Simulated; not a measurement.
ThAs (PtS-type structure)

Method: PBEsol, scalar-relativistic; no spin polarisation; PAW, 420 eV, 8×8×4 k-mesh, Gaussian smearing of 0.05 eV; PAW files: the program's generated set soft_2.

```yaml
crystal:
  lattice:
    - [4.23371, 0.00000, 0.00000]
    - [0.00000, 4.23371, 0.00000]
    - [0.00000, 0.00000, 7.63474]
  atoms:
    - { symbol: Th, position: [0.00000, 0.50000, 0.00000] }
    - { symbol: Th, position: [0.50000, 0.00000, 0.50000] }
    - { symbol: As, position: [0.00000, 0.00000, 0.25000] }
    - { symbol: As, position: [0.00000, 0.00000, 0.75000] }
```

The start was a prototype's sites filled with these elements. The Crystallography Open Database lists the compound in space group Fm-3m (rock salt), so this is a trial structure.

The cell has space group P4_2/mmc (read at 0.01 Å). In it the stress is -0.02, -0.02, 0.08, 0.00, 0.00, 0.00 GPa, so the shape isn't fully relaxed, and the largest force component 0.000 eV/Å. Each change below starts from this cell, without further relaxation. Stress is in GPa, positive in compression, in the order xx, yy, zz, yz, xz, xy; energies are counted from the cell above and are free energies with the smearing's entropy, which match forces and stress in a metal.

One atom was moved along a Cartesian axis, and these forces appeared. Which atom, and about how far?
| atom | Fx (eV/Å) | Fy | Fz |
| --- | --- | --- | --- |
| Th1 | 0.000 | 0.000 | -0.167 |
| Th2 | 0.000 | 0.000 | 0.019 |
| As3 | 0.000 | 0.000 | 0.076 |
| As4 | 0.000 | 0.000 | 0.073 |

Atom 1 (Th) is moved by 0.02 Å along z; the energy changes by 1.7 meV per cell.

What stress follows from an engineering strain of 1 % in xy, atoms carried along?

-0.02, -0.02, 0.08, 0.00, 0.00, 0.03 GPa; the energy changes by -0.1 meV per cell.
The stress changes with the wrong sign for a stable crystal (a clamped-atom constant of about -3.3 GPa), so the cell is unstable against this strain on this mesh; in a metal a finer mesh can change the sign.

 Scalar-relativistic only: spin–orbit splittings of the heavy atoms' levels are missing.

Run times: 3 timed runs behind this (PBEsol single point; inputs of 4 atoms) took 5.7 to 19 s of wall time each, on 4 threads (processor not recorded). The program was a development build.
